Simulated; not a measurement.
The cell whose phonons are given is a generated cell of Pb: the first start was made by placing the elements on the sites of a structure type, and the end was not matched to a known phase here, so it may be hypothetical. Known forms of Pb include space group No. 225.

Phonons of a relaxed structure of Pb by density-functional perturbation theory (low response-accuracy setting, no LO–TO term) at Γ and zone-boundary points with q components 0 or ½ of the primitive reciprocal vectors. All values below come from r2SCAN (plane waves to 500 eV, PAW, scalar-relativistic). Γ-centred k-mesh 12×12×12, Fermi–Dirac smearing 0.05 eV. The values are rounded to 5 cm⁻¹; in metals and narrow-gap cells they move by 10 % and more with mesh and smearing.

```xyz
1
Lattice="1.6925 -2.9322 0.0000 1.6925 2.9322 0.0000 0.0000 0.0000 3.2312" Properties=species:S:1:pos:R:3 pbc="T T T"
Pb     0.0000     0.0000     0.0000
```

Space group P6/mmm (No. 191), AFLOW prototype A_hP1_191_a (A_f, as in Sn).

```csv
q,wavenumbers (cm⁻¹; i marks imaginary)
Γ,0 (×3)
"(½, 0, 0)","15i, 35, 80"
"(½, ½, 0)","15i, 35, 80"
"(0, 0, ½)","15i (×2), 85"
```

Question: What do these wavenumbers say about the structure?

Answer: The softest mode is slightly imaginary, 15i cm⁻¹, within the 15i cm⁻¹ that we allow for numerical noise: the structure is at the edge of an instability, and these data cannot settle on which side. Other wavevectors were not sampled.

No spin polarisation in the result.
